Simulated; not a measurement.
Dy2H: a first pass over candidate cells

These are results of DFT PBE, scalar-relativistic, plane waves, PAW, and for the lanthanide a 4f-in-core norm-conserving potential, not measurements. Each cell gets a short relaxation within its symmetry: 630 eV, a coarse mesh through Γ, smearing of 0.2 eV, at most 16 steps to 0.08 eV/Å and 0.8 GPa. No spin polarisation. Energies are free energies per atom, good to about 0.1 eV/atom between metallic cells, end volumes are rough, and groups of ends are read at 0.1 Å.

The candidates are structure types from databases with the species swapped and random cells on Wyckoff sites, with guessed sizes.

```csv
#,made from,sites,V start (Å³/atom)
1,random sites (P4bm),Dy 4c; H 2b,20.4
2,random sites (P6mm),"Dy 1a, 1a; H 1a",21.1
3,random sites (Fd-3m),Dy 16d; H 8b,23.0
4,Al2Au cell (Fm-3m),Dy 8c; H 4a,20.8
5,random sites (I4/mmm),Dy 4d; H 2b,21.7
6,random sites (I-4m2),"Dy 2c, 2a; H 2d",22.1
7,random sites (P6_3/mmc),"Dy 2a, 2d; H 2b",20.3
8,ZrIr2 cell (Fd-3m),Dy 16c; H 8b,21.7
9,random sites (P-6m2),Dy 2i; H 1b,24.0
10,VCl2 cell (P-3m1),Dy 2d; H 1a,18.1
11,random sites (P2/m),"Dy 1a, 1g; H 1e",21.9
12,random sites (I4/mmm),Dy 4d; H 2a,19.4
13,random sites (P6/mmm),Dy 2e; H 1a,20.6
14,random sites (R-3m),Dy 6c; H 3a,19.8
15,YHg2 cell (P6/mmm),Dy 2d; H 1a,18.3
16,FeSi2 cell (P4/mmm),Dy 2h; H 1a,17.5
17,random sites (P4/mmm),Dy 2g; H 1b,22.1
18,Zr2N cell (P4_2/mnm),Dy 4f; H 2a,21.7
19,PrRu2 cell (Fd-3m),Dy 16d; H 8a,19.4
20,random sites (P-4m2),Dy 2g; H 1a,22.1
21,random sites (Cmcm),Dy 8g; H 4b,22.3
22,Zr2Co cell (I4/mcm),Dy 8h; H 4a,24.6
23,random sites (P6/mmm),Dy 2c; H 1b,22.7
24,random sites (P4mm),"Dy 4d; H 1a, 1b",22.2
25,TiPd2 cell (I4/mmm),Dy 4e; H 2a,21.1
```

**Question.** What does the screen give?

**Answer.** The lowest end has space group P-4m2 (No. 115) and 23.0 Å³/atom; only candidate 20 reaches it. The lowest start before relaxing, candidate 18, ends close behind. 3 other ends lie within 0.1 eV/atom of it, so the top isn't resolved yet.

```
 #  E start (eV/atom)  E end (eV/atom)  end group  V end (Å³/atom)       finished  same end as
20               0.25             0.00      P-4m2             23.0            yes            -
 7               1.15             0.01   P6_3/mmc             22.0  stopped early            -
10               0.12             0.03      P-3m1             20.9            yes            -
18               0.07             0.06   P4_2/mnm             21.2            yes            -
 9               0.82             0.33      P-6m2             21.4            yes            -
22               0.42             0.35     I4/mcm             21.4            yes            -
11               0.77             0.35       Pmmm             21.9            yes            -
25               0.76             0.37     I4/mmm             20.8            yes            -
21               1.17             0.37       Cmcm             22.5            yes            -
14               0.48             0.43       R-3m             22.5            yes            -
24               1.84             0.51     P4/mmm             22.3            yes            -
 2               1.04             0.53     P6/mmm             24.9            yes            -
13               1.34             0.54     P6/mmm             24.6            yes            2
 1               0.79             0.54     P4/mmm             23.9            yes           24
 6               0.93             0.67      I-4m2             25.0            yes            -
16               0.90             0.69     P4/mmm             21.2            yes            -
12               1.05             0.69      Fm-3m             21.4            yes            -
 5               0.83             0.69      Fm-3m             21.4            yes           12
 4               0.69             0.69      Fm-3m             21.8            yes           12
17               1.58             0.75     P4/mmm             26.6            yes            -
 3               1.97             0.90      Fd-3m             38.9            yes            -
15               1.86             1.40     P6/mmm             26.5            yes            -
23               1.83             1.41     P6/mmm             26.5            yes           15
19               2.10             1.60      Fd-3m             31.3            yes            -
 8               1.87             1.60      Fd-3m             30.6            yes           19
```

Energies count from the lowest end; groups are read at 0.1 Å. Cells stopped early, at the step cap or the time limit, are upper bounds. Ends are matched loosely, so a merged end can be a slightly distorted copy, and ends listed apart can be strained forms of one structure.

With hydrogen, zero-point motion can shift such differences by 10 meV/atom or more. The runs shown took about 21 CPU minutes on Intel(R) Xeon(R) Platinum 8259CL CPU @ 2.50GHz (Skylake/Cascade Lake), a shared host. Some types were kept out of the candidates beforehand, so the set may lack a known form.

The lanthanide is trivalent by construction, without f bands, f moments or other valences.
